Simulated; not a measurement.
**Nb5N: a first pass over candidate cells**

The calculation used an electronic-structure code, DFT PBE, scalar-relativistic, plane waves, PAW. Each cell gets a short relaxation within its symmetry: 420 eV, a coarse mesh through Γ, smearing of 0.2 eV, at most 16 steps to 0.08 eV/Å and 0.8 GPa. No spin polarisation. Energies are free energies per atom, good to about 0.1 eV/atom between metallic cells, end volumes are rough, and groups of ends are read at 0.1 Å.

The candidates are structure types from databases with the species swapped, cells proposed by chemical analogy and random cells on Wyckoff sites, with guessed sizes.

```tsv
#	made from	sites	V start (Å³/atom)
1	random sites (I4/mmm)	Nb 4c, 4d, 2a; N 2b	14.7
2	YCu5 cell (P6/mmm)	Nb 3g, 2c; N 1a	15.4
3	random sites (I4/mmm)	Nb 8f, 2b; N 2a	17.6
4	proposed by analogy (I4/mmm)	Nb 4e, 2b, 4e; N 2a	15.0
5	random sites (C2)	Nb 2a, 2a, 2a, 4c; N 2b	15.0
6	proposed by analogy (P-3m1)	Nb 2d, 2d, 1b; N 1a	15.1
7	random sites (I4/mmm)	Nb 8f, 2a; N 2b	17.2
8	random sites (P-62m)	Nb 3g, 2e; N 1a	15.4
9	random sites (P-62m)	Nb 3g, 2c; N 1b	16.9
10	proposed by analogy (P4/nmm)	Nb 2c, 2c, 2c, 2c, 2c; N 2c	15.0
11	Mg5Cd cell (R32)	Nb 9d, 6c; N 3b	18.2
12	random sites (P6/mmm)	Nb 4h, 1a; N 1b	18.2
13	random sites (P-6)	Nb 3j, 2i; N 1f	15.4
14	random sites (R-3m)	Nb 9d, 6c; N 3a	16.6
15	Mg5Sc cell (P-62m)	Nb 3f, 2d; N 1b	20.2
16	random sites (P31m)	Nb 3c, 2b; N 1a	15.2
17	ZrCu5 cell (F-43m)	Nb 4d, 16e; N 4a	15.2
18	random sites (P4mm)	Nb 2c, 2c, 1a; N 1b	15.7
19	proposed by analogy (I4/m)	Nb 2a, 8h; N 2b	15.1
20	random sites (P6/mmm)	Nb 3f, 2e; N 1a	16.2
21	random sites (P-6m2)	Nb 3k, 2h; N 1a	15.6
22	random sites (Cmmm)	Nb 8m, 2c; N 2d	17.8
23	random sites (P4)	Nb 4d, 1a; N 1a	15.5
24	random sites (P3m1)	Nb 1b, 3d, 1c; N 1a	17.2
25	random sites (I4/mmm)	Nb 8i, 2b; N 2a	16.3
26	random sites (I4/mmm)	Nb 8j, 2b; N 2a	16.1
27	HoCu5 cell (F-43m)	Nb 4c, 16e; N 4a	14.8
```

Q: What does the screen give?

A: The lowest end has space group I4/mmm (No. 139) and 16.0 Å³/atom; only candidate 4 reaches it. The lowest start before relaxing, candidate 10, ends close behind. 2 other ends lie within 0.1 eV/atom of it, so the top isn't resolved yet.

```csv
#,E start (eV/atom),E end (eV/atom),end group,V end (Å³/atom),finished,same end as
4,0.15,0.00,I4/mmm,16.0,yes,-
10,0.07,0.04,P4/nmm,15.6,yes,-
19,0.19,0.08,I4/m,16.2,yes,-
6,0.23,0.12,P-3m1,16.2,yes,-
14,2.56,0.45,R-3m,16.2,yes,-
25,0.52,0.46,I4/mmm,17.5,yes,-
5,4.48,0.52,Cmmm,16.6,yes,-
16,1.91,0.71,P31m,19.6,stopped early,-
9,1.40,0.71,P-62m,19.5,yes,16
18,2.61,0.85,P4/mmm,17.6,yes,-
23,3.96,1.03,P4/m,20.4,yes,-
15,1.41,1.11,P-62m,16.6,yes,-
11,1.22,1.15,R32,16.6,yes,-
12,2.03,1.20,P6/mmm,16.6,yes,-
24,4.12,1.25,P3m1,20.0,yes,-
3,1.38,1.31,I4/mmm,17.7,yes,-
7,1.33,1.31,I4/mmm,17.8,yes,3
22,2.56,1.38,Cmmm,17.5,yes,-
8,6.75,1.44,P6/mmm,27.2,yes,-
13,10.36,1.44,P6/mmm,27.2,yes,8
26,7.46,1.61,I4/mmm,22.3,yes,-
27,1.92,1.63,F-43m,18.0,yes,-
17,1.83,1.63,F-43m,18.0,yes,27
20,3.90,1.76,P6/mmm,23.1,yes,-
1,2.52,1.80,I4/mmm,19.4,yes,-
2,2.45,1.88,P6/mmm,19.0,yes,-
21,6.14,2.84,P-6m2,25.3,stopped early,-
```

Energies count from the lowest end; groups are read at 0.1 Å. Cells stopped early, at the step cap or the time limit, are upper bounds. Ends are matched loosely, so a merged end can be a slightly distorted copy, and ends listed apart can be strained forms of one structure.

The runs shown took about 23 CPU minutes on Arm Neoverse V1, a shared host. Some types were kept out of the candidates beforehand, so the set may lack a known form.
